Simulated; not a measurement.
ZnSnO₃:
```
CELL_PARAMETERS angstrom
      2.63500     1.52132     4.67356
     -2.63500     1.52132     4.67356
      0.00000    -3.04264     4.67356
ATOMIC_POSITIONS crystal
  Zn 0.29384 0.29384 0.29384
  Zn 0.79384 0.79384 0.79384
  Sn 0.01178 0.01178 0.01178
  Sn 0.51178 0.51178 0.51178
  O  0.72467 0.11732 0.40267
  O  0.40267 0.72467 0.11732
  O  0.11732 0.40267 0.72467
  O  0.90267 0.61732 0.22467
  O  0.22467 0.90267 0.61732
  O  0.61732 0.22467 0.90267
```

This is the r²SCAN-relaxed structure. x, y and z are the axes in which the lattice vectors are written.

Q: All from r²SCAN (plane waves, PAW), unless another level is named. Give the hole effective mass with spin–orbit coupling.

A: 1.6, 1.6, 11 mₑ (principal values).

Q: Next, the hole effective mass, band 1 of 2 at the edge?

A: 6.2 along x, 13 along z (mₑ).

Q: Predict the gap with spin–orbit coupling.

A: 1.99 eV.

Q: Predict the electron effective mass with spin–orbit coupling.

A: 0.22 mₑ (isotropic).

Q: What about the hole effective mass, band 2 of 2 at the edge?

A: 0.92 along x, 13 along z (mₑ).

Q: Predict the weight of the valence-edge state by species (Voronoi cells).

A: O 78 %, Zn 21 %.

Space group R3c. Symmetry was held in the r²SCAN relaxation. Spin–orbit coupling is left out wherever it is not named.

Potentials: the later of the program's two PAW sets.
